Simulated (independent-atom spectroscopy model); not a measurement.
# Ion backscattering of Si₃Au₁₀

Material: Si₃Au₁₀, density 14.617 g/cm³ (from a DFT-relaxed cell). Calculated for a thin film: kinematic factor at the mean atomic weight, Rutherford cross section in the laboratory frame with L'Ecuyer screening, area = atoms × cross section. Energy loss, isotope splitting and nuclear resonances are left out, resolution is ideal, and atoms about as light as the ion give no peak.

Conditions: 2.3 MeV ⁴He ions, scattering angle 170°.

```
energy (keV)  assignment  relative intensity  kinematic factor  cross section (b/sr)
        1301          Si                0.92            0.5657                 0.187
        2122          Au               100.0            0.9225                  6.11
```
